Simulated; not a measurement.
The cell whose phonons are given is a generated cell of MoRu: the first start was made by placing the elements on the sites of a structure type, and the end was not matched to a known phase here, so it may be hypothetical.

Phonons of a relaxed structure of MoRu by density-functional perturbation theory (low response-accuracy setting, no LO–TO term) at Γ and zone-boundary points with q components 0 or ½ of the primitive reciprocal vectors. Computed with PBE (plane waves to 420 eV, PAW, scalar-relativistic). Γ-centred k-mesh 10×10×16, Fermi–Dirac smearing 0.05 eV. The values are rounded to 5 cm⁻¹; in metals and narrow-gap cells they move by 10 % and more with mesh and smearing.

```xyz
4
Lattice="3.0615 -3.3734 0.0000 3.0615 3.3734 0.0000 0.0000 0.0000 2.8745" Properties=species:S:1:pos:R:3 pbc="T T T"
Ru     3.0615    -1.9324     1.4372
Ru     3.0615     1.9324     1.4372
Mo     1.8004     0.0000     0.0000
Mo     4.3226     0.0000     0.0000
```

Space group Cmmm (No. 65), AFLOW prototype AB_oC8_65_j_g (as in VIr).

```json
[
 {"q": "Γ", "wavenumbers (cm⁻¹; i marks imaginary)": "0 (×3), 125, 130, 145, 160, 180 (×2), 195, 230, 255"},
 {"q": "S (½, 0, 0)", "wavenumbers (cm⁻¹; i marks imaginary)": "80, 100, 110, 115, 160, 170, 180 (×2), 190, 200, 240, 260"},
 {"q": "Y (½, ½, 0)", "wavenumbers (cm⁻¹; i marks imaginary)": "100, 135, 145, 150 (×2), 155, 160, 170, 225 (×2), 235, 295"},
 {"q": "Z (0, 0, ½)", "wavenumbers (cm⁻¹; i marks imaginary)": "135, 140 (×2), 170, 185, 190, 200, 205, 215, 230, 235, 260"}
]
```

Q: What do these wavenumbers say about the structure?

A: No instability shows at these points (nothing beyond 15i cm⁻¹, the threshold used here). Other wavevectors were not sampled, so this does not prove stability.

No spin polarisation in the result.
